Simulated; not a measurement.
B6P (space group R-3m)

```cif
data_B12P2
_chemical_formula_sum 'B12 P2'
_space_group_name_H-M_alt 'P 1'
_space_group_IT_number 1
_cell_length_a 5.22690
_cell_length_b 5.22690
_cell_length_c 5.22690
_cell_angle_alpha 69.646
_cell_angle_beta 69.646
_cell_angle_gamma 69.646
loop_
_space_group_symop_operation_xyz
  'x, y, z'
loop_
_atom_site_label
_atom_site_type_symbol
_atom_site_fract_x
_atom_site_fract_y
_atom_site_fract_z
_atom_site_occupancy
B1 B 0.18382 0.71753 0.18382 1
B2 B 0.81618 0.28247 0.81618 1
B3 B 0.18382 0.18382 0.71753 1
B4 B 0.81618 0.81618 0.28247 1
B5 B 0.71753 0.18382 0.18382 1
B6 B 0.28247 0.81618 0.81618 1
B7 B 0.01325 0.32622 0.01325 1
B8 B 0.98675 0.67378 0.98675 1
B9 B 0.01325 0.01325 0.32622 1
B10 B 0.98675 0.98675 0.67378 1
B11 B 0.32622 0.01325 0.01325 1
B12 B 0.67378 0.98675 0.98675 1
P1 P 0.40506 0.40506 0.40506 1
P2 P 0.59494 0.59494 0.59494 1
```

The volume is varied about the relaxed value V₀ at fixed cell shape. The atoms relax within the cell's symmetry.

Method: PBEsol (plane waves to 420 eV, PAW, scalar-relativistic). k mesh 6×6×6 (Γ-centred), Fermi-Dirac smearing 0.05 eV. Energies are smeared free energies. With the shape held, the modulus is that of even scaling; a crystal free to change shape is softer. B6P was relaxed with its symmetry unable to fall. This structure of B6P comes from the Materials Project and wasn't matched to a measured cell, so whether it has been observed is unchecked. ΔE is measured from the relaxed starting cell.

```csv
V (Å³/atom),ΔE (meV/atom)
7.796,65.6
7.941,44.3
8.085,27.6
8.229,15.1
8.374,6.5
8.518,1.6
8.662,0.0
8.807,1.5
8.951,5.9
9.096,12.9
9.240,22.4
9.384,34.1
9.529,47.9
```

Task: What is the fitted pressure derivative B₀′?

Result: 3.7.

Task: What bulk modulus at fixed cell shape B₀ follows from a third-order Birch-Murnaghan fit?

Result: 206 GPa. Check by three points about V = 8.662 Å³/atom, step 0.144: d²E/dV² ≈ (1.6 − 2·0.0 + 1.5) meV / 0.144² = 0.149 eV/Å⁶, and V·d²E/dV² × 160.2 = 206 GPa.

(Under strain, the slope of the energy per volume gives the stress and its curvature an elastic modulus.)
